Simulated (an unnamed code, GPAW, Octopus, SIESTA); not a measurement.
**MgO2: programs and potentials compared**

```
Mg O
1.0
     1.60476    0.92651    3.49398
    -1.60476    0.92651    3.49398
     0.00000   -1.85302    3.49398
Mg O
1 2
Direct
  0.00000 0.00000 0.00000
  0.57121 0.57121 0.57121
  0.42879 0.42879 0.42879
```

The cell comes from a database or a generator and needn't be the stable form of this composition.

Alike in all runs: task single point; functional PBEsol; k mesh 10 × 10 × 10; occupations fermi-dirac, width 0.05 eV; no spin polarisation; no spin-orbit coupling. Pressure is positive in compression and, in plane waves, holds the error of the finite cutoff, which the unnamed code's Pulay term estimates and takes out.

```json
{"program and potentials": "unnamed code, unnamed-code PAW", "plane-wave cutoff (eV)": "420", "notes": "potentials made for PBE, which the unnamed code adapts in part; Pulay term of +0.85 GPa included", "pressure (GPa)": "-4.83", "largest force (eV/Å)": "0.304"}
{"program and potentials": "GPAW, PAW data sets generated for this functional", "plane-wave cutoff (eV)": "800", "notes": "-", "pressure (GPa)": "-4.52", "largest force (eV/Å)": "0.326"}
{"program and potentials": "SIESTA, files PseudoDojo sr-pbesol-0.4.1-standard, DZP (energy shift 0.003 Ry; two zetas on semicore shells)", "plane-wave cutoff (eV)": "-", "notes": "atomic basis", "pressure (GPa)": "-1.96", "largest force (eV/Å)": "0.104"}
{"program and potentials": "Octopus, pseudodojo_pbesol (PseudoDojo 0.4, PBEsol)", "plane-wave cutoff (eV)": "-", "notes": "-", "pressure (GPa)": "-", "largest force (eV/Å)": "0.279"}
```

Force on atom 2 (O), eV/Å:

```
                                                                                      program and potentials      x      y       z
                                                                                         unnamed, unnamed-code PAW  0.000  0.000  -0.304
                                                           GPAW, PAW data sets generated for this functional  0.000  0.000  -0.326
SIESTA, files PseudoDojo sr-pbesol-0.4.1-standard, DZP (energy shift 0.003 Ry; two zetas on semicore shells)  0.000  0.000  -0.104
                                                         Octopus, pseudodojo_pbesol (PseudoDojo 0.4, PBEsol)  0.000  0.000  -0.279
```

The pressure spans -4.83 (unnamed code, unnamed-code PAW) to -1.96 GPa (SIESTA, files PseudoDojo sr-pbesol-0.4.1-standard, DZP (energy shift 0.003 Ry; two zetas on semicore shells)). Rows in atomic bases carry the error of their basis and grid, which can be large.

The functional is the same throughout but for its coding, so the spread measures potentials, basis and numerics; runs on potential files found faulty are left out.

Wall time of the runs with 3 atoms in the input: PBEsol single point in the unnamed code, 2.7 s. They ran on one thread of various Arm Neoverse and Intel Xeon processors. The hosts were shared, and the unnamed code was a development build.
